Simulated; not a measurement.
Starting cell, YN (rock salt):

```
YN
1.0
    0.00000     4.90583     4.90583
    2.45292     0.00000     2.45292
    2.45292     2.45292     0.00000
N Y
2 2
Cartesian
  0.00000   0.00000   0.00000
  2.45292   4.90583   2.45292
  2.45292   2.45292   2.45292
  2.45292   4.90583   4.90583
```

The atoms are displaced by Q × the pattern below (from a DFPT mode at L = (0.5, 0.0, 0.0), largest move 1; Q in Å), at fixed cell. (q is in reciprocal vectors of the primitive cell; the cell shown is doubled to hold the pattern.)

```
atom       x       y       z
----  ------  ------  ------
Y3     0.577  -0.577  -0.577
Y4    -0.577   0.577   0.577
```

Atoms not listed stay in place.

All values below come from PBE (plane waves to 420 eV, PAW, scalar-relativistic). k mesh 6×12×12 (Γ-centred), Fermi-Dirac smearing 0.05 eV. E stands for the smeared free energy. YN is run without spin polarisation. YN was relaxed with its symmetry unable to fall. ΔE is measured from the undisplaced structure.

```
Q (Å)   ΔE (meV/cell)
------  -------------
-0.180            935
-0.150            654
-0.120       withheld
-0.090            238
-0.060            106
-0.030             27
0.000               0
0.030              27
0.060             106
0.090             238
0.120        withheld
0.150             654
0.180             935
```

### Question
Fit an even polynomial form (powers 2, 4) to the given rows and predict ΔE at Q = -0.120.

### Answer
Least squares on the 11 given rows: ΔE = (29550)·Q² + (-21370)·Q⁴, in meV/cell with Q in Å; root-mean-square residual 0.2 meV/cell. At -0.120 the fit gives 421 meV/cell; the calculation gives 421 meV/cell, the same to the digits shown. The quadratic term alone would give 426 meV/cell.

(For displaced atoms, the force is minus the slope of the energy, and its curvature is a force constant, which sets phonon frequencies.)
